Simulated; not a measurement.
Si$_{3}$N$_{4}$:
Space group P6₃/m (No. 176); a = b = 7.5736 Å, c = 2.8915 Å, α = β = 90.00°, γ = 120.00°

```
atom  site  symmetry       x       y       z
----  ----  --------  ------  ------  ------
Si      6h       m..  0.2325  0.4064  0.2500
N       2c      -6..  0.3333  0.6667  0.2500
N       6h       m..  0.3301  0.0295  0.2500
```

Relaxed at zero pressure with DFT-LDA with PAW potentials.

### Question
The volume is lowered by 9 % and shape and atoms relax at that volume. What pressure results, and how do the axes share the change?

### Answer
28.2 GPa; a -3.2 %, b -3.2 %, c -2.8 %; the energy rises by 76 meV/atom.

### Question
The gap sampled on the k-mesh is 4.24 eV before. And after?

### Answer
4.53 eV.

### Question
Give the new structure.

### Answer

Space group P6₃/m (No. 176); a = b = 7.3277 Å, c = 2.8108 Å, α = β = 90.00°, γ = 120.00°

```
atom  site  symmetry       x       y       z
----  ----  --------  ------  ------  ------
Si      6h       m..  0.2396  0.4067  0.2500
N       2c      -6..  0.3333  0.6667  0.2500
N       6h       m..  0.3283  0.0232  0.2500
```

The phase is kept; no other phase was compared at this pressure.

Space group P6_3/m. Symmetry was held in the LDA relaxation; phonons on a q-mesh show no instability at zero pressure, and were not computed for the compressed cell.

Potentials: the later of the program's two PAW sets.
